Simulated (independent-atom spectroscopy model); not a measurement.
# X-ray reflectivity of Ti / MoS₂ / ZrO₂ / Rh / Si

Simulated: specular X-ray reflectivity by Parratt recursion with Névot-Croce roughness and Henke factors; no beam divergence or background; θ is the grazing angle of incidence, not 2θ. Photon energy 8047.8 eV; layers from the top.

```tsv
layer	density (g/cm³)	thickness (nm)	roughness of its top (nm)
Ti	4.1	13.1	0.37
MoS₂	4.86	8.86	0.2
ZrO₂	5.23	55.5	0.85
Rh	12.08	31.6	0.5
Si	2.33	substrate	0.51
```

```
θ (°)  log₁₀ R
 0.06    -0.02
 0.07    -0.02
 0.08    -0.02
 0.09    -0.02
  0.1    -0.03
 0.11    -0.03
 0.12    -0.03
 0.13    -0.04
 0.14    -0.04
 0.15    -0.05
 0.16    -0.05
 0.17    -0.05
 0.18    -0.06
 0.19    -0.06
  0.2    -0.07
 0.21    -0.08
 0.22    -0.09
 0.23    -0.10
 0.24    -0.11
 0.25    -0.12
 0.26    -0.14
 0.27    -0.17
 0.28    -0.21
 0.29    -0.27
  0.3    -0.40
 0.31    -0.76
 0.32    -1.52
 0.33    -1.58
 0.34    -0.95
 0.35    -2.05
 0.36    -0.76
 0.37    -1.04
 0.38    -1.54
 0.39    -0.69
  0.4    -0.84
 0.41    -1.68
 0.42    -0.80
 0.43    -0.67
 0.44    -1.04
 0.45    -1.27
 0.46    -0.78
 0.47    -0.82
 0.48    -1.37
 0.49    -1.76
  0.5    -1.20
 0.51    -1.09
 0.52    -1.45
 0.53    -2.21
 0.54    -1.82
 0.55    -1.68
 0.56    -1.64
 0.57    -1.91
 0.58    -2.02
 0.59    -1.58
  0.6    -1.59
 0.61    -2.15
 0.62    -3.96
 0.63    -2.67
 0.64    -2.19
 0.65    -1.81
```

The reflectivity stays below one half from 0.3° on. Away from its ends the grid shows 9 minima deeper than 0.02 in log₁₀ R, and log₁₀ R is -1.8 at 0.65°.
